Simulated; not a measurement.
A starting guess for TiC:

```xyz
2
Lattice="0.0000 2.1750 2.1750 2.1750 0.0000 2.1750 2.1750 2.1750 0.0000" Properties=species:S:1:pos:R:3 pbc="T T T"
Ti     2.1750     2.1750     2.1750
C      0.0000     0.0000     0.0000
```

### Question
What pressure does PBE (plane waves, PAW) find here?

### Answer
-2.8 GPa.

### Question
Cell and atoms are relaxed under the start's symmetry. What changes?

### Answer
The volume shrinks by 1.1 % and the energy changes by -1 meV/atom; space group Fm-3m. Structure at the end of this first relaxation, on a coarse k-mesh:
```xyz
2
Lattice="0.0000 2.1666 2.1666 2.1666 0.0000 2.1666 2.1666 2.1666 0.0000" Properties=species:S:1:pos:R:3 pbc="T T T"
Ti     2.1666     2.1666     2.1666
C      0.0000     0.0000     0.0000
```

Symmetry was held in the PBE relaxation; phonons on a q-mesh show no instability. The run is not spin-polarised.

Potentials: the later of the program's two PAW sets.
